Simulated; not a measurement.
MgGa$_{2}$O$_{4}$:
```
MgGa2O4
1.0
    0.00000     4.16981     4.16981
    4.16981     0.00000     4.16981
    4.16981     4.16981     0.00000
Ga Mg O
4 2 8
Direct
  0.62500   0.62500   0.62500
  0.12500   0.62500   0.62500
  0.62500   0.12500   0.62500
  0.62500   0.62500   0.12500
  0.25000   0.25000   0.25000
  0.00000   0.00000   0.00000
  0.86371   0.86371   0.86371
  0.40887   0.86371   0.86371
  0.86371   0.40887   0.86371
  0.86371   0.86371   0.40887
  0.38629   0.38629   0.38629
  0.84113   0.38629   0.38629
  0.38629   0.84113   0.38629
  0.38629   0.38629   0.84113
```

The unnamed program at the r²SCAN level (PAW) gives a gap of 4.10 eV without spin–orbit coupling, maximum at Γ, minimum at Γ.

### Question
What happens when spin–orbit coupling is switched on?

### Answer
The gap is nearly the same, to 4.10 eV; maximum at Γ, minimum at Γ.

### Question
How large is the spin–orbit splitting of the valence top at Γ?

### Answer
The fourfold level lies 0.01 eV above the split-off pair.

### Question
Give the electron effective mass with spin–orbit coupling.

### Answer
0.30 mₑ (isotropic).

### Question
Give the hole effective mass with spin–orbit coupling, band 1 of 2 at the edge.

### Answer
2.5 along [100], 1.9 along [110], 1.7 along [111] (mₑ).

### Question
Give the hole effective mass with spin–orbit coupling, band 2 of 2 at the edge.

### Answer
1.0 along [100], 1.1 along [110], 1.2 along [111] (mₑ).

Space group Fd-3m (spinel). The r²SCAN relaxation kept the symmetry of its start; of distortions, only those at the zone centre were tested.

Potentials: the later of the program's two PAW sets.
